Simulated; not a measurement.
BaO (rock salt, Fm-3m), a = b = c = 5.5437 Å, α = β = γ = 90.00°; the cell used has 2 atoms.

Relaxed with r²SCAN. r²SCAN (plane waves, PAW) gives a gap of 2.38 eV.

What gap does HSE06 give on the same cell (PAW)?

3.32 eV, 0.95 eV more. The hybrid was solved on a coarser mesh and at special points; the gap given is the minimum over both.

```csv
k,v1 r²SCAN,c1 r²SCAN,v1 HSE06,c1 HSE06
Γ,-0.47,4.18,?,?
X,0.00,2.38,0.00,3.32
L,-1.49,5.34,?,?
W,-0.22,4.92,?,?
K,-0.15,3.77,?,?
```

Top valence (v1) and lowest conduction level (c1) in eV from each method's valence maximum (which need not be a listed point): supply the withheld HSE06 values.


- W, v1 HSE06: -0.22
- W, c1 HSE06: 5.95
- K, v1 HSE06: -0.16
- K, c1 HSE06: 4.75
- L, v1 HSE06: -1.58
- L, c1 HSE06: 6.39
- Γ, v1 HSE06: -0.49
- Γ, c1 HSE06: 4.92

Cost on shared cores: the r²SCAN run (SCF on a 9×9×9 mesh, then bands and DOS) very roughly 8 core-seconds, the HSE06 run (SCF on 6×6×6, then a few points) about 50 core-seconds (a rough figure); the tasks are unlike.

The cell was relaxed with r²SCAN under the symmetry of its start. Spin–orbit coupling is left out wherever it is not named.

Potentials: the earlier of the program's two PAW sets. The files were generated under PBE; for other functionals the program regenerates the frozen cores, and for LDA and PBEsol the local potential too.
